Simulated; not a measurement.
According to plane-wave PAW PBEsol, Ti in the hexagonal phase (P6/mmm; Ti on 1a, Ti on 2d) relaxes to a = 4.514 Å, c = 2.799 Å.

Electronic character: metallic (no gap).

This is a known high-pressure phase of the composition, computed here at zero pressure and temperature. Symmetry was held in the PBEsol relaxation; whether a distortion lowers the energy is not shown. No spin polarisation was allowed. Axis ratios of metals converge slowly with the k-mesh, so a and c are less sure than the volume.

Potentials: the earlier of the program's two PAW sets. The files were generated under PBE; for other functionals the program regenerates the frozen cores, and for LDA and PBEsol the local potential too.
